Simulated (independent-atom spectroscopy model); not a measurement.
Computed as the mass-weighted sum of elemental attenuation coefficients from the Elam tables. Densities come from database cells, mostly DFT-relaxed, and some compounds are hypothetical. Photon energy 30 keV.

Task: Order these materials by μ/ρ (cm²/g), smallest first.
A. V₅P₃ (5.821 g/cm³)
B. Ba₄In₂Te₂Se₅ (5.379 g/cm³)
C. TaNi₂Te₂ (8.814 g/cm³)
D. KMgCl₃ (2.336 g/cm³)
E. Ni₂PO₅ (4.369 g/cm³)
F. Ce₄Cu₅Sb₈ (7.536 g/cm³)

Result: D (2.439), A (4.532), E (5.680), F (9.270), C (12.98), B (15.97).
